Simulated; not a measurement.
This run works on a proposed trial structure, not on a known crystal.

Input and command of a plane-wave DFT calculation:

```yaml
crystal:
  lattice:
    - [2.9234607697, -5.1300609228, -0.0211880955]
    - [3.0216885264, 5.1868484366, -0.011516489]
    - [-2.0940552557, -0.0137304935, 6.1867306001]
  atoms:
    - { symbol: K, position: [0.9902646725, 0.9876115233, 0.4917263991] }
    - { symbol: K, position: [0.5006510782, 0.4890833252, -0.0138671897] }
    - { symbol: K, position: [0.6632621535, 0.347986594, 0.5158947507] }
    - { symbol: K, position: [0.3553392737, 0.6454915005, 0.4972609727] }
    - { symbol: Sn, position: [0.2026335325, 0.8638711032, 0.0108155347] }
    - { symbol: Sn, position: [0.8149154291, 0.1840566619, -0.0119202939] }
    - { symbol: O, position: [0.9943543492, 0.5606248394, 0.1816476805] }
    - { symbol: O, position: [0.4014371874, 0.030314139, 0.7863768512] }
    - { symbol: O, position: [-0.0025728925, 0.4174387222, 0.8201469486] }
    - { symbol: O, position: [0.5545658044, 0.963411726, 0.2079613954] }
    - { symbol: O, position: [0.8555587354, 0.8289995021, 0.8453012301] }
    - { symbol: O, position: [0.1695906768, 0.1811103633, 0.1686557207] }
basis:
  ecutwfc: 420
kpoints:
  mp_grid: { grid: [4, 4, 2] }
hamiltonian:
  xc: pbe
scf:
  occupations: { method: gaussian, width: 0.1 }
  lower_state_search: "off"
output:
  forces: true
  stress: true
  eigenvalues: true
relax:
  adjacent_minimum: "off"
  f_tol: 0.025
  max_steps: 60
  cell: { stress_tol: 0.25 }
```

```bash
dft run input.yaml --threads 1 --pin off --max-ram 2560MiB --backend cpu --events-out ev --progress --plain --runs-dir out
```

Processor: Intel(R) Xeon(R) 6975P-C (Granite Rapids), 1 thread, on a host shared with other jobs.

Problem. How long does it run, and how much memory does it take?

Solution. About 64 s, peak memory 0.55 GiB. It solves 62 bands at 20 k points (after reduction by symmetry) with about 3651 plane waves (on the last cell), in 40 SCF iterations over 5 ionic steps.
